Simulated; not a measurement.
MoN:
```cif
data_Mo2N2
_chemical_formula_sum 'Mo2 N2'
_space_group_name_H-M_alt 'P 1'
_space_group_IT_number 1
_cell_length_a 2.81513
_cell_length_b 2.81513
_cell_length_c 5.60673
_cell_angle_alpha 90.000
_cell_angle_beta 90.000
_cell_angle_gamma 120.000
loop_
_space_group_symop_operation_xyz
  'x, y, z'
loop_
_atom_site_label
_atom_site_type_symbol
_atom_site_fract_x
_atom_site_fract_y
_atom_site_fract_z
_atom_site_occupancy
Mo1 Mo 0.00000 0.00000 0.00000 1
Mo2 Mo 0.00000 0.00000 0.50000 1
N1 N 0.66667 0.33333 0.25000 1
N2 N 0.33333 0.66667 0.75000 1
```

Relaxed with DFT-LDA with PAW potentials. Indices refer to the conventional cell of P6_3/mmc, a = 2.8151 Å, b = 2.8151 Å, c = 5.6067 Å, α = 90.00°, β = 90.00°, γ = 120.00°.

Task: Simulate the powder diffraction pattern (Cu Kα, λ = 1.54184 Å; lines above 1 %) up to 2θ = 90°.

Result: Simulated powder pattern, Cu Kα, λ = 1.54184 Å (kinematic, ideal powder, no thermal factors, no anomalous dispersion; the 30 strongest lines at most, above 1 %, up to 2θ = 90°):

```
2θ (°)  d (Å)  I/Imax (%)         hkl
------  -----  ----------  ----------
31.92   2.803          39      (0002)
36.87   2.438          92  (1 0 -1 0)
40.34   2.236         2.1  (1 0 -1 1)
49.55   1.840         100  (1 0 -1 2)
66.42   1.408          22  (1 1 -2 0)
66.73   1.402         7.2      (0004)
75.59   1.258          20  (1 1 -2 2)
78.46   1.219          10  (2 0 -2 0)
78.75   1.215          20  (1 0 -1 4)
87.20   1.118          19  (2 0 -2 2)
```

The workflow started from a Materials Project entry (that database holds measured and hypothetical structures alike); the Crystallography Open Database copy checked does not list it. COD files the formula under space group No. 186, so this cell is another polymorph or a model. Its standing as an ambient phase is unchecked. The LDA relaxation kept the symmetry of its start; of distortions, only those at the zone centre were tested. No spin polarisation was allowed.

Potentials: the later of the program's two PAW sets.
